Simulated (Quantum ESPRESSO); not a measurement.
Field gradients of Mg(AlC)2 from the PAW reconstruction of the field gradient on a scalar-relativistic PBE ground state (a modified build of Quantum ESPRESSO, JTH datasets). The input of pw.x:

```
&CONTROL
  calculation = 'scf'
  prefix = 'x'
  pseudo_dir = './pseudo'
  outdir = './out'
  tprnfor = .true.
/
&SYSTEM
  ibrav = 0
  nat = 5
  ntyp = 3
  ecutwfc = 40
  ecutrho = 160
  occupations = 'fixed'
  nbnd = 16
/
&ELECTRONS
  conv_thr = 1e-11
/
ATOMIC_SPECIES
Mg 24.305 Mg.GGA_PBE-JTH.UPF
Al 26.982 Al.GGA_PBE-JTH.UPF
C 12.011 C.GGA_PBE-JTH.UPF
CELL_PARAMETERS angstrom
    3.390649984697     0.000000000000     0.000000000000
   -1.695324992348     2.936389022089     0.000000000000
    0.000000000000     0.000000000000     5.823720000000
ATOMIC_POSITIONS crystal
Mg     0.000000000000     0.000000000000     0.000000000000
Al     0.666666666667     0.333333333333     0.350010000000
Al     0.333333333333     0.666666666667     0.649990000000
C      0.333333333333     0.666666666667     0.270080000000
C      0.666666666667     0.333333333333     0.729920000000
K_POINTS automatic
8 8 4 0 0 0
```
The geometry is a computed Materials Project entry, not a measured one. It is Mg(AlC)2 in P-3m1; whether this form has been observed was not checked. Stability against distortions was not tested.

Vzz is the sum of three terms, each taken along its main axis: the smooth valence density, the ions (nucleus and frozen core) with the augmentation charges of all other spheres, and the all-electron minus smooth density in the atom's own sphere. The split hangs on the datasets.  Cores are frozen. Against all-electron runs on small test molecules, this scheme's |Vzz| missed by −7 % on Al, +9 % on C. Mg had no test against all-electron runs.

| site | smooth valence density | ions and other spheres | own sphere | Vzz (a.u.) |
|---|---|---|---|---|
| Mg (atom 1) | -0.051 | 0.051 | ___ | ___ |
| Al (atoms 2, 3) | 0.083 | -0.054 | ___ | ___ |
| C (atoms 4, 5) | 0.088 | -0.046 | ___ | ___ |

Task: Complete the blanks.

Result: 
- Mg (atom 1), own sphere: -0.031
- Mg (atom 1), Vzz (a.u.): -0.032
- Al (atoms 2, 3), own sphere: 0.215
- Al (atoms 2, 3), Vzz (a.u.): 0.243
- C (atoms 4, 5), own sphere: 0.058
- C (atoms 4, 5), Vzz (a.u.): 0.100
